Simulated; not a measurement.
Input and command of a calculation (plane waves; scalar-relativistic PAW potentials unless the input names others):

```yaml
crystal:
  lattice:
    - [4.4259702319, 0.0, 0.0]
    - [0.0, 4.4259702319, 0.0]
    - [0.0, 0.0, 6.6844094037]
  atoms:
    - { symbol: K, position: [0.4638497343, 0.5, 0.5] }
    - { symbol: Na, position: [0.0, 0.0, 0.0] }
    - { symbol: I, position: [0.5, 0.5, 0.0] }
    - { symbol: Cl, position: [0.0, 0.0, 0.5] }
basis:
  ecutwfc: 420
  xc_grid: 3
kpoints:
  mp_grid: { grid: [6, 6, 4] }
hamiltonian:
  xc: pbesol
scf:
  occupations: { method: gaussian, width: 0.15 }
output:
  forces: true
  eigenvalues: true
  stress: true
```

```bash
dft run input.yaml --threads 1 --pin off --max-ram 2560MiB --backend cpu --events-out ev --progress --plain --runs-dir out
```

Abridged log:
```
Basis set: ecut = 420 eV, 2583 PW (Γ), exchange–correlation on 90×90×135 points (27 copies of the dense FFT grid, shifted against one another)
Bands: 26, of which v1, the nominal top of the filled ones, is band 21 counted from 1 (20 counted from 0)
Symmetry: 4 space group operations
k-points: 48 of 144 (time reversal used)
SCF iter   1: F=—  HF=-11491.240394 eV  |F-HF|=—  |Δ(HF+E_count)|=         —  Δρ=2.65e-3  dr2=1.00e-2  ethr=1.77e-3  ⟨swp⟩=8.4  Hψ=6243  notcnv=0
SCF iter   2: F=—  HF=-11491.235487 eV  |F-HF|=—  |Δ(HF+E_count)|=   4.91e-3  Δρ=1.18e-3  dr2=2.12e-3  ethr=2.39e-5  ⟨swp⟩=2.0  Hψ=2348  notcnv=0  defer=1
SCF iter   3: F=—  HF=-11491.235245 eV  |F-HF|=—  |Δ(HF+E_count)|=   2.42e-4  Δρ=3.19e-4  dr2=1.13e-4  ethr=5.06e-6  ⟨swp⟩=2.0  Hψ=2160  notcnv=0
automatic band count: iteration 3 solves 25 bands in place of 26: the levels show a gap, and the empty bands left out lie too high to hold charge; the band table lists the bands solved (type scf.n_extra_bands for more)
SCF iter   4: F=—  HF=-11491.235247 eV  |F-HF|=—  |Δ(HF+E_count)|=   1.77e-6  Δρ=1.26e-4  dr2=2.25e-5  ethr=2.70e-7  ⟨swp⟩=2.0  Hψ=2160  notcnv=0
SCF iter   5: F=—  HF=-11491.235266 eV  |F-HF|=—  |Δ(HF+E_count)|=   1.94e-5  Δρ=3.89e-5  dr2=2.95e-6  ethr=5.35e-8  ⟨swp⟩=2.0  Hψ=1460  notcnv=0
SCF iter   6: F=—  HF=-11491.235269 eV  |F-HF|=—  |Δ(HF+E_count)|=   3.31e-6  Δρ=7.10e-6  dr2=1.17e-7  ethr=7.02e-9  ⟨swp⟩=2.0  Hψ=1696  notcnv=0
SCF iter   7: F=-11491.235269 eV  HF=-11491.235269 eV  |F-HF|=4.51e-10  |Δ(HF+E_count)|=   1.49e-7  Δρ=1.82e-6  dr2=3.56e-9  ethr=2.38e-10  ⟨swp⟩=7.2  Hψ=5491  notcnv=0
SCF 1 converged in 7 iterations: F = -11491.235269 eV  dr2 = 3.56e-9
SCF converged after 7 iterations
Free energy (F): -11491.235269 eV
Harris-Foulkes:  -11491.235269 eV  (|F-HF|=4.51e-10)
Internal energy: -11491.235269 eV  (E = F + TS)
E sigma→0 (E₀):  -11491.235269 eV
Fermi energy:    3.925562 eV
--- Forces (eV/Å), atoms counted from 1 ---
  atom   1  K      0.19315493     0.00000000     0.00000000
  atom   2  Na    -0.01118017     0.00000000     0.00000000
  atom   3  I      0.01032527     0.00000000     0.00000000
  atom   4  Cl    -0.19230057     0.00000000     0.00000000
--- Stress (GPa, compression-positive) ---
        0.116017       0.000000       0.000000
        0.000000       0.186725       0.000000
        0.000000       0.000000      -0.049876
  P = ⅓ Tr σ = 0.0843 GPa (0.843 kbar)
```

Apart from outputs and empty bands, the input differs from a reference run on usual settings in basis.xc_grid: not typed → 3; scf.occupations.width: 0.05 → 0.15. The reference, at the same geometry (not necessarily relaxed), gave pressure 0.08 GPa, largest force 0.193 eV/Å, gap on the mesh 4.02 eV. This run converged in 7 SCF iterations (reference: 6) with an energy at zero smearing within 0.01 meV/atom of the reference's, pressure 0.08 GPa, largest force 0.193 eV/Å, gap on the mesh 4.02 eV.

It took 14 s on 1 thread of Arm Neoverse V1 (shared host), peak memory 0.43 GiB.